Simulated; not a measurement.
Yb:
```yaml
crystal:
  lattice:
    - [0.00000, 2.45752, 2.45752]
    - [2.45752, 0.00000, 2.45752]
    - [2.45752, 2.45752, 0.00000]
  atoms:
    - { symbol: Yb, position: [0.00000, 0.00000, 0.00000] }
```

Relaxed with LDA. Special points in fractions of this cell's reciprocal vectors: Γ (0.000, 0.000, 0.000); X (0.500, 0.000, 0.500); U (0.625, 0.250, 0.625); K (0.375, 0.375, 0.750); L (0.500, 0.500, 0.500); W (0.500, 0.250, 0.750).

Question: List the band energies nearest the Fermi level at these points for DFT-LDA with PAW potentials.

Answer: In eV from the Fermi level; about four levels below and three above (degenerate sets whole), none deeper than 8.9 eV; points with the same levels are listed once.

| k | below | above |
|---|---|---|
| Γ | -0.45 -0.45 -0.45 -0.30 -0.30 -0.30 | 2.99 2.99 2.99 |
| X | -0.37 -0.35 -0.35 -0.24 | 2.67 7.53 8.08 8.08 |
| U | -0.42 -0.36 -0.34 -0.17 | 0.09 1.77 5.13 |
| L | -0.44 -0.33 -0.33 -0.30 | 1.04 2.74 2.74 |
| W | -0.41 -0.41 -0.37 -0.03 | 1.00 1.00 3.43 |

Space group Fm-3m (fcc (Cu type)). Symmetry was held in the LDA relaxation. The workflow began spin-polarised and lost its moments. The volume lies over 15 % below that of the usual cell of this phase: another minimum, or an error of the functional. The 4f shell is in the valence. No Hubbard U is applied. Spin–orbit coupling is left out wherever it is not named.

Potentials: the later of the program's two PAW sets.
